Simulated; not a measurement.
**NaLi₃: what symmetry allows forces and stress to be**

```
CELL_PARAMETERS angstrom
-2.47729 2.34059 4.78954
2.47729 -2.48282 4.86041
2.47729 2.48282 -4.86041
ATOMIC_POSITIONS crystal
Na 0.99229 0.01258 0.97971
Li 0.74508 0.25112 0.49396
Li 0.26063 0.74538 0.51525
Li 0.50200 0.49092 0.01108
```

Method: DFT PBEsol, scalar-relativistic, plane waves, PAW.

Cutoff 420 eV; k points 10×10×10 on the computed 4-atom cell (Γ-centred); Gaussian smearing, width 0.10 eV; no spin polarisation.

This distorted cell has space group Cm, with 2 operations.

Task: Without a calculation: in which directions can each atom feel a force?

Result: A force must be left unchanged by every operation that keeps its atom in place, so it lies in the space that those operations leave fixed. Atoms that the group maps onto each other feel forces of one size.
```
atom site symmetry operations at the site equivalent to atom allowed force (Cartesian)
 Na1              m                       2                   1  in the plane normal to (1.00, 0.00, 0.00)
 Li2              m                       2                   2  in the plane normal to (1.00, 0.00, 0.00)
 Li3              m                       2                   3  in the plane normal to (1.00, 0.00, 0.00)
 Li4              m                       2                   4  in the plane normal to (1.00, 0.00, 0.00)
```

That leaves 8 independent force components of 12, tied by 2 conditions that the forces sum to zero, so 6 remain. A relaxation in this cell that keeps the symmetry moves the atoms in these directions alone.

Task: And the stress tensor?

Result: It must be invariant under the point group, which leaves 4 independent components: xz, xy vanish.

Task: Do the computed values obey this?

Result: Yes. Forces (eV/Å):
```
Na1  0.000  0.122 -0.111
Li2  0.000  0.037  0.039
Li3  0.000 -0.071  0.047
Li4  0.000 -0.087  0.025
```

Stress (GPa, compression positive, xx yy zz yz xz xy): -1.55 -1.45 -1.33 0.28 0.00 0.00. The program imposes the same operations on density, forces and stress, so this confirms the analysis and is no independent test of the calculation.

The PBEsol single point behind this (4 atoms in its input) took 21 s on one thread (processor not recorded). The program was a development build.
